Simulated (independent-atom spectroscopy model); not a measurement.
## X-ray reflectivity of TiO₂ / MgO

Simulated: specular X-ray reflectivity by Parratt recursion with Névot-Croce roughness and Henke factors; no beam divergence or background; θ is the grazing angle of incidence, not 2θ. Photon energy 6930.3 eV; layers from the top.

```
layer  density (g/cm³)  thickness (nm)  roughness of its top (nm)
 TiO₂             3.65            45.8                       0.74
  MgO             3.58       substrate                       0.87
```

(θ (°), log₁₀ R): (0.070, -0.01), (0.090, -0.02), (0.110, -0.02), (0.130, -0.03), (0.150, -0.03), (0.170, -0.04), (0.190, -0.04), (0.210, -0.05), (0.230, -0.06), (0.250, -0.08), (0.270, -0.10), (0.290, -0.14), (0.310, -0.26), (0.330, -0.55), (0.350, -0.89), (0.370, -1.01), (0.390, -1.21), (0.410, -1.41), (0.430, -1.48), (0.450, -1.57), (0.470, -1.73), (0.490, -1.87), (0.510, -1.92), (0.530, -1.97), (0.550, -2.09), (0.570, -2.22), (0.590, -2.29), (0.610, -2.32), (0.630, -2.37), (0.650, -2.48), (0.670, -2.60), (0.690, -2.65), (0.710, -2.66), (0.730, -2.71), (0.750, -2.81), (0.770, -2.92), (0.790, -2.96), (0.810, -2.97), (0.830, -3.01), (0.850, -3.10), (0.870, -3.20), (0.890, -3.25), (0.910, -3.26), (0.930, -3.29), (0.950, -3.36), (0.970, -3.46), (0.990, -3.52), (1.010, -3.53), (1.030, -3.55), (1.050, -3.60)

The reflectivity stays below one half from 0.33° on. Away from its ends the grid shows no minima deeper than 0.02 in log₁₀ R, and log₁₀ R is -3.6 at 1.05°.
